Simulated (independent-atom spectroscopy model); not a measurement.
**SiC: microprobe k-ratios**

Material: SiC, density 3.21 g/cm³ (nominal value). Simulated microprobe data: single-scattering Monte Carlo (8000 tracks, Dirac elastic cross sections, Joy-Luo stopping), k-ratios against notional pure-element standards, absorption on the way out, no fluorescence or Coster-Kronig feeding. H to Be give no line. Absorption of lines under 1 keV comes from tables that are poor there, so their k-ratios are uncertain by tens of per cent; lines near an edge of the matrix are ill-defined too.

Beam 10 keV at normal incidence, take-off angle 52.5°.

| line | mass share (%) | k-ratio | k / mass fraction | escaping fraction | mean depth (nm) |
| --- | --- | --- | --- | --- | --- |
| Si Kα | 70.0 | 0.663 | 0.95 | 0.96 | 270 |
| C Kα | 30.0 | 0.0723 | 0.24 | 0.15 | 310 |

Run: 0.48 s of CPU time on 1 thread of Intel(R) Xeon(R) Processor @ 2.60GHz (shared host), peak memory 0.87 GiB. The time includes the standards where they had not yet been cached.
